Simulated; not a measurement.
# Energy ranking of TiSe3 structures

The calculation used an electronic-structure code, DFT PBE, scalar-relativistic, plane waves, PAW. Settings: cutoff 420 eV, Γ-centred meshes spaced at most about 0.3 Å⁻¹, and about 0.25 Å⁻¹ or finer for metals (2π included), Gaussian smearing. Spin is collinear in cells that carry moments; the others ran without spin or lost their moments.

Formation energies are uncorrected and refer to the elements' standard structures at the same level.

These are static total energies at zero pressure. The comparison covers the computed candidates alone. Weakly bound directions are ill-defined at this level, which has no dispersion term (P-62m, I4/mmm), and this can change margins and order among such cells. The reference form of Se is held partly by dispersion forces, which this level lacks. The magnetic state reached may not be the lowest.

Invented guesses were relaxed alike, and ends that match in structure, energy and magnetic state were merged. ΔE counts from the first row. Coordination counts Se atoms around Ti (those within 1.25 times the shortest such distance or 1.15 times the sum of covalent radii, 1.27 where that leaves under three; a plus sign parts nearer from farther groups). The ends were matched against large subsets of the Crystallography Open Database and the Materials Project, so a missing match doesn't prove that a structure is unreported.

```csv
#,reached from,type and space group,atoms,Å³/atom,coordination,ΔE (meV/atom),gap on mesh (eV),moments,in databases
1,random cell,P-62m (No. 189),4,23.9,Ti 6,0,0.00,none,no match
2,random cell,"ReO3, Pm-3m (No. 221)",4,30.3,Ti 6,108,0.00,none,no match
3,A15 type (Pm-3n),Pm-3n (No. 223),8,18.7,Ti 12,217,0.00,none,no match
4,random cell,P4/mmm (No. 123),4,21.1,Ti 6,240,0.00,"parallel, 1.4 μB",no match
5,TiAl3 (D0_22) type (I4/mmm),I4/mmm (No. 139),4,22.4,Ti 4,359,0.00,"parallel, 1.1 μB",no match
6,NdCd3 type (Fm-3m),"BiF3 (D0_3), Fm-3m (No. 225)",4,18.6,Ti 8+6,469,0.00,none,no match
7,SrPb3 type (Pm-3m),Pm-3m (No. 221),4,19.8,Ti 12,686,0.00,"parallel, 1.2 μB",no match
```

The lowest: Space group P-62m (No. 189), hexagonal, a = 5.635 Å, c = 3.481 Å. Ti has 6 Se at 2.56 Å; Se has 2 Ti at 2.56 Å. Its energy over the elements is −0.50 eV/atom. Whether it is stable depends on the other phases of the system, which aren't compared here. An observed structure of this formula, if there is one, may be missing.

```xyz
4
Lattice="5.6351 0.0000 0.0000 -2.8175 4.8801 0.0000 0.0000 0.0000 3.4808" Properties=species:S:1:pos:R:3 pbc="T T T"
Ti    0.0000    0.0000    1.7404
Se    3.7521    0.0000    0.0000
Se   -1.8761    3.2494    0.0000
Se    0.9415    1.6307    0.0000
```

The second: Space group Pm-3m (No. 221), cubic, a = 4.949 Å. Around Ti lie 6 Se at 2.47 Å; Se has 2 Ti at 2.47 Å. Counting Se atoms around Ti, the first and the second both have Ti 6. Cells relaxed within their symmetry can be saddle points. Some structure types and database cells were kept out of the candidates from the start, so a known form may be missing.
